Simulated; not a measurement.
Here is the system:

CaTiO3:
```
CELL_PARAMETERS angstrom
      2.69975     1.55870     4.44273
     -2.69975     1.55870     4.44273
      0.00000    -3.11740     4.44273
ATOMIC_POSITIONS crystal
  Ca 0.27614 0.27614 0.27614
  Ca 0.77614 0.77614 0.77614
  Ti 0.01619 0.01619 0.01619
  Ti 0.51619 0.51619 0.51619
  O  0.74850 0.18288 0.32659
  O  0.32659 0.74850 0.18288
  O  0.18288 0.32659 0.74850
  O  0.82659 0.68288 0.24850
  O  0.24850 0.82659 0.68288
  O  0.68288 0.24850 0.82659
```

This is the PBEsol-relaxed structure. Tensor components refer to the Cartesian frame of this cell.

### Question
All from PBEsol (plane waves, PAW), unless another level is named. Predict the highest zone-centre frequency (without LO–TO term).

### Answer
815 cm⁻¹.

### Question
Next, the Debye temperature from the elastic constants?

### Answer
643 K.

### Question
What about the elastic constants (relaxed ions, GPa)?

### Answer
C11 = 317, C12 = 134, C13 = 80.7, C14 = 19.3, C33 = 192, C44 = 64.2.

### Question
Next, the piezoelectric stress constants (proper, relaxed ions, C/m²)?

### Answer
e15 = e24 = 3.63, e16 = e21 = -1.62, e22 = 1.62, e31 = e32 = 1.59, e33 = 5.35.

Space group R3c. The start of the workflow was typed in or built on a structure type; neither database checked (COD, Materials Project) lists it. COD files the formula under space group No. 11, 62, 65, 140, 221. Its standing as an ambient phase is unchecked. Symmetry was held in the PBEsol relaxation; its stability against distortions is not shown here. The workflow began spin-polarised and lost its moments. Signs of piezoelectric constants follow the polarity of the cell as given.

Potentials: the earlier of the program's two PAW sets. The files were generated under PBE; for other functionals the program regenerates the frozen cores, and for LDA and PBEsol the local potential too.
